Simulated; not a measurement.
Nb₂O₅ in space group C2/c (No. 15; Nb on 8f, O on 8f, O on 4e, O on 8f) under volume change, PBEsol (plane waves, PAW), shape and atoms relaxed at each volume.

```tsv
V (Å³/atom)	E − E(relaxed) (meV/atom)	P (GPa)	gap on the k-mesh (eV)
10.922	35.2	10.96	2.83
11.283	15.1	6.99	2.78
11.643	3.6	3.32	2.71
12.003	0.0	0.00	2.62
12.363	3.4	-3.03	2.53
12.723	13.3	-5.74	2.45
13.083	28.9	-8.11	2.40
```

Task: What does a third-order Birch–Murnaghan fit give for V₀, B₀ and B′?

Result: V₀ = 12.00 Å³/atom, B₀ = 105 GPa, B′ = 2.3.

Task: How does the gap respond to pressure on average, by a straight-line fit of the gap against ln V over all seven volumes?

Result: dE_g/d ln V ≈ -2.5 eV, so dE_g/dP = −(dE_g/d ln V)/B₀ ≈ 24 meV/GPa (for the gap sampled on this mesh). This is an average over the whole range; close to the relaxed volume the gap changes faster.

The workflow started from a Materials Project entry (that database holds measured and hypothetical structures alike); the Crystallography Open Database files this formula in space group No. 15, but the cells were not matched. Its standing as an ambient phase is unchecked. Symmetry was held in the PBEsol relaxation; whether a distortion lowers the energy is not shown. No spin polarisation was allowed. Spin–orbit coupling is left out wherever it is not named.

Potentials: the earlier of the program's two PAW sets. The files were generated under PBE; for other functionals the program regenerates the frozen cores, and for LDA and PBEsol the local potential too.
